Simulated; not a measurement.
With PBE (plane waves, PAW), CdNi3N in the anti-perovskite structure (Pm-3m) relaxes to a = 3.856 Å. Cd has 12 nearest neighbours from 2.73 Å (cuboctahedral); N has 6 nearest neighbours from 1.93 Å (octahedral). Against the elements it lies at -0.054 eV/atom, with no fitted shifts.

Electronic character: metallic (no gap).

The workflow started from a Materials Project entry (that database holds measured and hypothetical structures alike); the Crystallography Open Database files this formula in space group No. 221, but the cells were not matched. Whether it is the stable phase at ambient conditions was not checked. The cell was relaxed with PBE under the symmetry of its start; its stability against distortions is not shown here. No spin polarisation was allowed. With an odd number of electrons in the cell and no spin polarisation, the count alone makes it a metal. The references are the lowest solids computed at this level, not always the standard phases (solids in place of the gases). Scalar-relativistic: spin–orbit coupling is off unless named, which matters more the heavier the elements.

Potentials: the later of the program's two PAW sets.
